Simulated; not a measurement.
Formation energies in the I–Tl system, lowest calculated structure of each composition. Level of theory: PBE (plane waves to 420 eV, PAW, scalar-relativistic). Element references, the lowest calculated here: I (Cmce), Tl (P6₃/mmc).

| phase | x(Tl) | space group | E_f (eV/atom) | above hull (eV/atom) |
|---|---|---|---|---|
| I | 0.000 | Cmce | 0.00 | 0.00 |
| TlI | 0.500 | Pm-3m | -0.63 | 0.00 |
| Tl2I | 0.667 | Fm-3m | -0.13 | 0.29 |
| Tl | 1.000 | P6₃/mmc | 0.00 | 0.00 |

For Tl2I a lower structure may exist, so the energies are upper bounds and are not judged. On the hull: TlI.

This is the hull of the energies calculated here, no anion corrections; phases that were not calculated are missing from it. Values are rounded to 0.01 eV/atom. Not shown to be the ambient phase of their composition (a lower form may be missing, and a cell relaxed within its start's symmetry can be a saddle point): Tl2I (Fm-3m, a hypothetical antifluorite cell). TlI was calculated in its high-temperature CsCl-type form (Pm-3m); the ambient phase is orthorhombic (Cmcm) and is missing here. Spin-orbit coupling is missing from these energies, which matters for elements this heavy. The compounds carry no spin polarisation.
